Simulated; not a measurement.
Memo: n-type thermoelectrics at 300 K

The figure of merit zT = S²σT/(κ_e + κ_L) asks for a large power factor and a small lattice thermal conductivity. Si serves as the reference. n-type doping of 1e20 cm⁻³, T = 300 K, cubic crystals. Assumed for all rows: τ = 10 fs, κ_L = 5 times the amorphous limit, Lorenz number 2.0×10⁻⁸ WΩ/K².

Levels of theory: gap, Seebeck coefficient, power factor at 10 fs: HSE06, rigid bands, constant relaxation time, 300 K; conductivity mass, dilute limit: HSE06, conductivity mass at 300 K from full bands, harmonic mean over directions; summed sound speed, volume per atom: r²SCAN, elastic tensor and relaxed cell. Band-transport values of all rows: cell and atoms relaxed with PBEsol.

Runs started from generated or typed cells of the structure named: 3C-SiC (for some of its values); YN (for some of its values); Si (for some of its values); Ge (for some of its values). Of the phases: the Γ and L minima of Ge lie closer than these levels can tell, and the real crystal has its minimum at L. Spin–orbit coupling is left out unless named; in separate runs it moves the gap by Ge −0.09 eV (r²SCAN); it moves the gap of YN by under 0.05 eV.

The figures follow from the printed values by these rules: power factor = value at 10 fs × τ/10 fs; σ = power factor/S²; κ = 5 × 0.5567 (v_l + 2v_t)/V^(2/3) + LσT, with LσT = 6.0×10⁻⁴ σ; zT = 0.03 × power factor/κ in these units.

Si (diamond type), the reference, has gap 1.13 eV, Seebeck coefficient −130 μV/K, power factor at 10 fs 16.3 μW/(cm·K²), conductivity mass, dilute limit 0.27 mₑ, summed sound speed 19.9 km/s, volume per atom 20.17 Å³/atom. That gives power factor: 16.3 × 10/10 = 16.30 μW/(cm·K²); σ = 10⁶ × 16.30/(−130)² = 964.5 S/cm; κ = 5 × 0.5567 × 19.9/20.17^(2/3) + 6.0×10⁻⁴ × 964.5 = 8.054 W/(m·K); zT = 0.03 × 16.30/8.054 = 0.061.

Ge (diamond type) has gap 0.77 eV, Seebeck coefficient −76 μV/K, power factor at 10 fs 12.5 μW/(cm·K²), conductivity mass, dilute limit 0.12 mₑ, summed sound speed 11.7 km/s, volume per atom 22.83 Å³/atom. That gives power factor: 12.5 × 10/10 = 12.50 μW/(cm·K²); σ = 10⁶ × 12.50/(−76)² = 2164 S/cm; κ = 5 × 0.5567 × 11.7/22.83^(2/3) + 6.0×10⁻⁴ × 2164 = 5.345 W/(m·K); zT = 0.03 × 12.50/5.345 = 0.070.

3C-SiC has gap 2.23 eV, Seebeck coefficient −87 μV/K, power factor at 10 fs 7.15 μW/(cm·K²), conductivity mass, dilute limit 0.29 mₑ, summed sound speed 28.3 km/s, volume per atom 10.33 Å³/atom. By the same steps, power factor 7.150 μW/(cm·K²), σ 944.6 S/cm, κ 17.175 W/(m·K), zT 0.012.

YN (rock salt) has gap 1.05 eV, Seebeck coefficient −87 μV/K, power factor at 10 fs 8.55 μW/(cm·K²), conductivity mass, dilute limit 0.24 mₑ, summed sound speed 17.1 km/s, volume per atom 14.67 Å³/atom. By the same steps, power factor 8.550 μW/(cm·K²), σ 1130 S/cm, κ 8.621 W/(m·K), zT 0.030.

In order of zT, highest first: Ge (0.070 ± 0.011) ≈ Si (0.061 ± 0.011), YN (0.030 ± 0.0052), 3C-SiC (0.012 ± 0.0022). The ± follows from allowances picked for this note (Seebeck coefficient 5 %, power factor at 10 fs 15 %, summed sound speed 3 %, volume per atom 1 %, 10 % for the model), carried to first order and added in quadrature; ≈ joins neighbours closer than their two ± added in quadrature. 0 of the 3 others clearly beat the reference on this figure.

The trade-off between high power factor and low κ leaves these rows undominated: Ge (12.50, 5.345); Si (16.30, 8.054). The reference is on the front.

Decision: Ge, Si cannot be told apart by zT and share first place, and Ge is on the front as well. This holds for the figure and assumptions above, and the caveats below decide whether it survives in a device.

τ and κ_L are assumptions, so zT ranks band structures and softness and predicts no measured value: such a κ_L supposes heavy alloying or nanostructuring, and stiff single crystals conduct many times more. Whether the doping can be reached is untested. Where several phases of a formula are at hand, those over 0.1 eV/atom above the lowest were not drawn (by r²SCAN where it compared them, else by the largest value; a layered or molecular lowest phase counts only with a dispersion term); other phases could lie lower still. The rows are a sample and no shortlist: familiar crystals first, some related and some not, whatever their agreement with measurement; tables with many equal figures were not kept. Limits of the draw: cubic crystals, gap of 0.15 to 3.5 eV, |S| over 40 μV/K, heavy elements only with spin–orbit coupling; no unfamiliar magnets, and cubic perovskites only if shown or known to be stable. As a rule kept out of such tables: 4f compounds, open-shell compounds run without a Hubbard term, cells found unstable in the tests at hand, cells close to a higher symmetry, and runs set to a pressure or over 12 % in volume from the crystal's fullest run.
